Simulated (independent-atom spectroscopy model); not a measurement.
**X-ray reflectivity of MoS₂ / Al₂O₃**

Model calculation of the specular X-ray reflectivity by Parratt recursion with Névot-Croce roughness and Henke factors; no beam divergence or background; θ is the grazing angle of incidence, not 2θ. Photon energy 8047.8 eV; layers from the top.

```
layer  density (g/cm³)  thickness (nm)  roughness of its top (nm)
 MoS₂             4.38            2.05                       0.53
Al₂O₃             3.95       substrate                       0.46
```

(θ (°), log₁₀ R): (0.100, -0.01), (0.150, -0.02), (0.200, -0.03), (0.250, -0.04), (0.300, -0.55), (0.350, -1.17), (0.400, -1.54), (0.450, -1.83), (0.500, -2.06), (0.550, -2.27), (0.600, -2.45), (0.650, -2.62), (0.700, -2.77), (0.750, -2.91), (0.800, -3.04), (0.850, -3.16), (0.900, -3.28), (0.950, -3.40), (1.000, -3.51), (1.050, -3.61), (1.100, -3.72), (1.150, -3.82), (1.200, -3.92), (1.250, -4.02), (1.300, -4.12), (1.350, -4.22), (1.400, -4.32), (1.450, -4.42), (1.500, -4.51), (1.550, -4.61), (1.600, -4.71), (1.650, -4.81), (1.700, -4.91), (1.750, -5.01), (1.800, -5.12), (1.850, -5.22), (1.900, -5.32), (1.950, -5.42), (2.000, -5.53), (2.050, -5.63), (2.100, -5.73), (2.150, -5.84), (2.200, -5.94), (2.250, -6.04), (2.300, -6.14), (2.350, -6.24), (2.400, -6.34), (2.450, -6.44), (2.500, -6.53), (2.550, -6.63)

The reflectivity stays below one half from 0.3° on. Away from its ends the grid shows no minima deeper than 0.02 in log₁₀ R, and log₁₀ R is -6.6 at 2.55°.
